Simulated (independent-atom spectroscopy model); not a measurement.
Calculated thin-foil intensities (RBEB ionisation, xraylib yields and rates) for an ideal detector. Only a fixed set of main lines is modelled (Kα, Kβ; from Sc Lℓ, Lη, Lα, Lβ1-4,6,15, Lγ1-3; from Gd Mα and Mβ, which are rough), and Siegbahn partners within 80 eV are merged at their weighted mean. Lines under 0.5 % are left out. Conditions: 60 keV beam, spectrum up to 10 keV.

Task: Every element of the compound shows at least one peak. Which elements are present, and in what ratio?

```csv
energy (keV),relative intensity
0.811,6.2
0.831,1.5
0.929,100.0
0.949,25.7
1.022,5.0
1.037,4.9
1.068,1.9
1.188,99.3
1.219,41.9
1.291,5.4
1.348,79.7
1.388,28.2
5.943,2.3
6.716,54.3
6.790,0.61
7.471,4.4
7.526,23.4
7.635,0.54
7.653,6.1
7.910,9.2
8.041,70.5
8.757,4.1
8.905,9.4
9.072,2.6
9.876,58.6
```

In this model the signal per atom, relative to the largest, is 0.941 for the peak at 0.929, 0.935 for the peak at 1.188, 1.00 for the peak at 1.348.

Result: Ho₃Cu₄Ge₄. Assignments: 0.811 Cu Lℓ, 0.831 Cu Lη, 0.929 Cu Lα1,2, 0.949 Cu Lβ1, 1.022 Cu Lβ3,4, 1.037 Ge Lℓ, 1.068 Ge Lη, 1.188 Ge Lα1,2, 1.219 Ge Lβ1, 1.291 Ge Lβ3,4, 1.348 Ho Mα1,2, 1.388 Ho Mβ, 5.943 Ho Lℓ, 6.716 Ho Lα1,2, 6.790 Ho Lη, 7.471 Ho Lβ4, 7.526 Ho Lβ1, 7.635 Ho Lβ6, 7.653 Ho Lβ3, 7.910 Ho Lβ2,15, 8.041 Cu Kα1,2, 8.757 Ho Lγ1, 8.905 Cu Kβ1,3, 9.072 Ho Lγ2,3, 9.876 Ge Kα1,2. Intensity over signal per atom gives Cu 100.0/0.941 ≈ 110, Ge 99.3/0.935 ≈ 110, Ho 79.7/1.00 ≈ 80, in the ratio 4 : 4 : 3.
